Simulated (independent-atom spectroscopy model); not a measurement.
Computed as the mass-weighted sum of elemental attenuation coefficients from the Elam tables.

Q: What fraction of a narrow beam of 17.48 keV photons passes 0.013 mm of ThAlPt (density 11.765 g/cm³)?

A: The formula mass is 454.1 g/mol (xraylib weights).

```csv
element,atoms,mass fraction,μ/ρ (cm²/g),product
Th,1,0.5109,95.94,49.02
Al,1,0.0594,5.083,0.3019
Pt,1,0.4297,106.7,45.86
```

The sum is μ/ρ = 95.18 cm²/g, so μ = 1120 cm⁻¹ and the transmission is exp(−μt) = 0.233.
